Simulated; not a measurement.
TiPbO₃:
```xyz
5
Lattice="3.9351 0.0000 0.0000 0.0000 3.9351 0.0000 0.0000 0.0000 3.9351" Properties=species:S:1:pos:R:3 pbc="T T T"
Pb     0.0000     0.0000     0.0000
Ti     1.9675     1.9675     1.9675
O      0.0000     1.9675     1.9675
O      1.9675     1.9675     0.0000
O      1.9675     0.0000     1.9675
```

Relaxed with r²SCAN.

Task: Give the optical modes at the zone centre with their infrared and Raman activity from DFPT, plane-wave PAW r²SCAN.

Result: Transverse frequencies, without the LO–TO term; a row sums one degenerate level.

```json
[
 {"ω (cm⁻¹)": "172i", "degeneracy": "3", "IR ((D/Å)²/amu)": "245.09", "Raman (Å⁴/amu)": "0", "activity": "IR", "symmetry": "T1u"},
 {"ω (cm⁻¹)": "102", "degeneracy": "3", "IR ((D/Å)²/amu)": "10.49", "Raman (Å⁴/amu)": "0", "activity": "IR", "symmetry": "T1u"},
 {"ω (cm⁻¹)": "243", "degeneracy": "3", "IR ((D/Å)²/amu)": "0.00", "Raman (Å⁴/amu)": "0", "activity": "silent", "symmetry": "T2u"},
 {"ω (cm⁻¹)": "485", "degeneracy": "3", "IR ((D/Å)²/amu)": "25.41", "Raman (Å⁴/amu)": "0", "activity": "IR", "symmetry": "T1u"}
]
```

Task: How high does the top mode go among those that the LO–TO term moves?

Result: 672 cm⁻¹ for q along x.

Space group Pm-3m (cubic perovskite). This is a known high-temperature phase of the composition, computed here at zero pressure and temperature. Symmetry was held in the r²SCAN relaxation. At this level the phase is dynamically unstable (imaginary phonons). The run is not spin-polarised. Spin–orbit coupling is left out wherever it is not named.

Potentials: the later of the program's two PAW sets.
